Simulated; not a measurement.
Relaxation of Sn2Ru

Theory: DFT PBEsol, scalar-relativistic, plane waves, PAW. Settings: 420 eV cutoff, 8×8×8 k-mesh, Gaussian smearing of 0.10 eV, no spin polarisation.

What was changed: relaxed at 20 GPa.

Other phases may be more stable at this pressure.

Command:

```bash
dft run input.yaml --threads 1 --pin off --max-ram 2560MiB --backend cpu --events-out ev --progress --plain --runs-dir out
```

Input:

```yaml
crystal:
  lattice:
    - [-3.0600928045, 3.0600928045, 2.7467605245]
    - [3.0600928045, -3.0600928045, 2.7467605245]
    - [3.0600928045, 3.0600928045, -2.7467605245]
  atoms:
    - { symbol: Sn, position: [0.661641437, 0.161641437, 0.8232828741] }
    - { symbol: Sn, position: [0.161641437, 0.338358563, 0.5] }
    - { symbol: Sn, position: [0.338358563, 0.838358563, 0.1767171259] }
    - { symbol: Sn, position: [0.838358563, 0.661641437, 0.5] }
    - { symbol: Ru, position: [0.25, 0.25, 0.0] }
    - { symbol: Ru, position: [0.75, 0.75, 0.0] }
basis:
  ecutwfc: 420
kpoints:
  mp_grid: { grid: [8, 8, 8] }
hamiltonian:
  xc: pbesol
scf:
  occupations: { method: gaussian, width: 0.1 }
output:
  forces: true
  stress: true
  eigenvalues: true
relax:
  adjacent_minimum: "off"
  f_tol: 0.008
  max_steps: 50
  cell: { stress_tol: 0.08, p_target: 20.0 }
```

F is the free energy. Steps run on the plane waves of an earlier cell, but the last one, and at times one on the way, on a freshly chosen basis, so a repeated geometry can differ a little in energy. The relaxation lowers the enthalpy F + PV at the target pressure, so F itself can rise.

Steps:

```tsv
step	F − F(1) (eV)	largest force component (eV/Å)	V (Å³/atom)	P (GPa)
1	0.0000	0.066	17.147	20.86
2	-0.1211	0.134	17.317	18.44
3	-0.0466	0.002	17.207	19.99
4	-0.0468	0.002	17.207	19.99
```

Relaxed structure:

```yaml
crystal:
  lattice:
    - [-3.06463, 3.06463, 2.74818]
    - [3.06463, -3.06463, 2.74818]
    - [3.06463, 3.06463, -2.74818]
  atoms:
    - { symbol: Sn, position: [0.66096, 0.16096, 0.82193] }
    - { symbol: Sn, position: [0.16096, 0.33904, 0.50000] }
    - { symbol: Sn, position: [0.33904, 0.83904, 0.17807] }
    - { symbol: Sn, position: [0.83904, 0.66096, 0.50000] }
    - { symbol: Ru, position: [0.25000, 0.25000, 0.00000] }
    - { symbol: Ru, position: [0.75000, 0.75000, 0.00000] }
```

The structure is tetragonal, space group I4/mcm (No. 140). The conventional cell has a = 6.129 Å, b = 6.129 Å, c = 5.496 Å, α = 90.00°, β = 90.00°, γ = 90.00°. Sn (site symmetry m2m) is surrounded by 4 Ru at 2.68 Å and 1 Sn at 2.79 Å. Ru (site symmetry 422) has 8 Sn at 2.68 Å and 2 Ru at 2.75 Å as nearest neighbours.

The run converged. It took 77 s on 1 thread of Arm Neoverse V2 (shared host), peak memory 0.49 GiB.